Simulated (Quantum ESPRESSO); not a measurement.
Quadrupole interaction in RbAsF6 (changed cell)

```
CELL_PARAMETERS angstrom
      3.71746     2.14628     2.47588
     -3.71746     2.14628     2.47588
      0.00000    -4.29255     2.47588
ATOMIC_POSITIONS crystal
  Rb 0.50000 0.50000 0.50000
  As 0.00000 0.00000 0.00000
  F  0.08413 0.71314 0.79593
  F  0.91587 0.28686 0.20407
  F  0.79593 0.08413 0.71314
  F  0.20407 0.91587 0.28686
  F  0.71314 0.79593 0.08413
  F  0.28686 0.20407 0.91587
```
The cell was made here from a computed Materials Project entry: F3 and its equivalents moved by 0.04 Å along (0.52, 0.82, 0.26), space group kept. The parent is RbAsF6 in R-3; whether this form has been observed was not checked. Stability against distortions was not tested.

Principal values are ordered |Vxx| ≤ |Vyy| ≤ |Vzz|, η = (Vxx − Vyy)/Vzz, and C_Q = eQVzz/h is given by its size. Cores are frozen. Against all-electron runs on small test molecules, this scheme's |Vzz| missed by −6 to +4 % (−29 % in KF) on F. Rb had no test against all-electron runs. The structure is static (0 K, no zero-point motion).

Quadrupole moments taken as inputs (sizes, barn, from the tables of PySCF and pymatgen): ⁸⁵Rb 0.276, ⁷⁵As 0.314.

### Question
What do the calculations give at each independent site (field gradients by PBE PAW (JTH datasets; density from pw.x of a modified build of Quantum ESPRESSO, gradients reconstructed from it by a script), 22.5 Ha, k-mesh 5×5×5 through Γ)?

### Answer
```tsv
site	site symmetry	Vzz (a.u.)	η_Q	∣C_Q∣ (MHz)
Rb (atom 1)	-3	0.188	0.00	12.2 (⁸⁵Rb)
As (atom 2)	-3	under 0.02	–	under 1.5 (⁷⁵As)
F (atoms 3, 4, 5, 6, 7, 8)	1	2.100	0.08	–
```
